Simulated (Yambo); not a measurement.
Yambo run on a free-standing GaS monolayer (symmetry P-3m1, slab cell 18.1 Å high). The wavefunctions are PBE (stringent potentials; Quantum ESPRESSO, PseudoDojo norm-conserving, 114 Ry, no spin-orbit coupling) ones on a 6×6×1 mesh (27 occupied bands); a = b = 3.5798 Å, c = 18.1000 Å, α = β = 90.00°, γ = 120.00°.

Yambo input:

```
rim_cut
gw0
dyson
el_el_corr
HF_and_locXC
ppa
em1d
rim_w
RandQpts= 1000000
RandGvec= 2 Ry
CUTGeo= "slab z"
EXXRLvcs= 114 Ry
VXCRLvcs= 456 Ry
Chimod= "HARTREE"
% BndsRnXp
 9 | 196 |
%
NGsBlkXp= 5 Ry
% LongDrXp
 1.0 | 1.0 | 0.0 |
%
RandGvecW= 1000 mRy
PPAPntXp= 27.2114 eV
% GbndRnge
 1 | 196 |
%
GTermKind= "BG"
DysSolver= "n"
ExtendOut
% QPkrange
 1 | 1 | 27 | 28 |
 2 | 2 | 27 | 27 |
%
```

k points by index: 1 = Γ, 2 = (0, 0.167).

Resulting energies as the program prints them:

```
#    K-point    Band    Eo [eV]    E [eV]    E-Eo [eV]    Vxc [eV]    Vnlxc [eV]    Sc|Eo [eV]    Sc|E [eV]    dSc/dw|Eo [eV]    Re(Z)    Im(Z)
#
    1    27    -0.098833    -1.046207    -0.947374    -12.37087    -14.83066    1.227439    1.512410    -8.182952    0.768795    -0.002922
    1    28    2.580668    3.383217    0.802548    -12.32579    -8.149293    -3.147747    -3.373946    -7.666672    0.780175    -0.002975
    2    27    0.000000    -0.917093    -0.917093    -12.66625    -15.09041    1.230199    1.507068    -8.212750    0.768148    -0.002922
```
(The two width columns are left out.) Convergence of these settings isn't established.

Geometry relaxed with PBEsol.

This is a model layer cut from the bulk structure; whether it is stable on its own was not checked.
